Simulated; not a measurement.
**Data sheet: CaCu₅ (DFT)**

CaCu5:
```xyz
6
Lattice="5.1238 0.0000 0.0000 -2.5619 4.4374 0.0000 0.0000 0.0000 4.0462" Properties=species:S:1:pos:R:3 pbc="T T T"
Ca     0.0000     0.0000     0.0000
Cu     0.0000     2.9582     0.0000
Cu     2.5619     1.4791     0.0000
Cu     2.5619     0.0000     2.0231
Cu     1.2810     2.2187     2.0231
Cu    -1.2810     2.2187     2.0231
```

Space group P6/mmm (No. 191); conventional cell a = b = 5.1238 Å, c = 4.0462 Å, α = β = 90.00°, γ = 120.00°.

Method: PBE in a plane-wave PAW code. Geometry: relaxed at this level of theory. Other levels are named where they apply.

**Cell and energy**

```
Quantity                                                       Value
-----------------------------------------------------  -------------
Volume per atom                                             15.33 Å³
Density                                                   6.46 g/cm³
Formation energy from the elements (no fitted shifts)  -132 meV/atom
```

**Electronic structure**

```
Quantity                                                                    Result
------------------------------------  --------------------------------------------
Electronic character                                             metallic (no gap)
Density of states at the Fermi level  0.40 states/eV per atom (mean over ±0.08 eV)
```

**Mechanics**

```
Quantity                                                                                         Value
--------------------------------------------  --------------------------------------------------------
Bulk modulus (Birch–Murnaghan fit)                                                            89.9 GPa
Pressure derivative B′                                                                             4.6
Elastic constants (relaxed ions, GPa)         C11 = 133, C12 = 59.8, C13 = 66.3, C33 = 176, C44 = 43.3
Mechanical stability                                            stable (all eigenvalues of C positive)
Hill bulk and shear moduli                                                           90.9 and 41.0 GPa
Young's modulus                                                                                107 GPa
Poisson's ratio                                                                                   0.30
Debye temperature from the elastic constants                                                     337 K
```

**Phonons**

```
Item                                            Value
-----------------------------  ----------------------
Highest zone-centre frequency                250 cm⁻¹
Zone-centre stability          no imaginary mode at Γ
```

**Charges**

```
Quantity                              Result
-------------  -----------------------------
Bader charges  Ca +1.36, Cu -0.29 to -0.26 e
```

The workflow started from a Materials Project entry (that database holds measured and hypothetical structures alike); the Crystallography Open Database copy checked does not list it. Its standing as an ambient phase is unchecked. The cell was relaxed with PBE under the symmetry of its start. No spin polarisation was allowed. As this level gives no gap, shear constants depend on the k-mesh and smearing (Fermi–Dirac, 0.1 eV here). As this level gives no gap, phonon frequencies hold no LO–TO term and depend on the k-mesh and smearing (Fermi–Dirac, 0.1 eV here). Axis ratios of metals converge slowly with the k-mesh, so a and c are less sure than the volume. On the denser mesh and wider smearing of the elastic run this cell carries a stress of 0.4 GPa. The references are the lowest solids computed at this level, not always the standard phases.

Potentials: the later of the program's two PAW sets.
